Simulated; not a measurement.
Data:

Starting cell, ZrN (rock salt):

```
CELL_PARAMETERS angstrom
      0.00000     2.29309     2.29309
      2.29309     0.00000     2.29309
      2.29309     2.29309     0.00000
ATOMIC_POSITIONS crystal
  N  0.00000 0.00000 0.00000
  Zr 0.50000 0.50000 0.50000
```

The atoms are displaced by Q × the pattern below (from a DFPT mode at Γ, largest move 1; Q in Å), at fixed cell. It is one choice among 3 degenerate patterns.

```
atom      x      y       z
----  -----  -----  ------
N1    0.000  0.000  -1.000
Zr2   0.000  0.000   0.154
```

Computed with r2SCAN (plane waves to 500 eV, PAW, scalar-relativistic). k mesh 17×17×17 (Γ-centred), Fermi-Dirac smearing 0.05 eV. The energy includes the smearing's −TS. With partly filled bands, energies and forces of such displacements shift with the k mesh and the smearing. ZrN is run without spin polarisation. ZrN was relaxed with its symmetry unable to fall. The zero of ΔE is the undisplaced structure.

The scan covers Q from -0.100 to 0.100 Å in 13 points.

Q: Which space group does the distorted structure have?

A: I4mm (No. 107), lowered from Fm-3m.

Q: Is this a single well or a double well?

A: A single well with its minimum at or next to zero displacement.

Q: Is the energy the same for equal positive and negative displacements?

A: Even: the same for both signs.

Q: What is the energy change at Q = 0.100 Å?

A: 70 meV/cell.

Q: What harmonic wavenumber does the curvature at Q = 0 give?

A: 486 cm⁻¹.

(A displaced cell: forces are minus the slopes of the energy, force constants its curvatures, and phonons follow from these.)
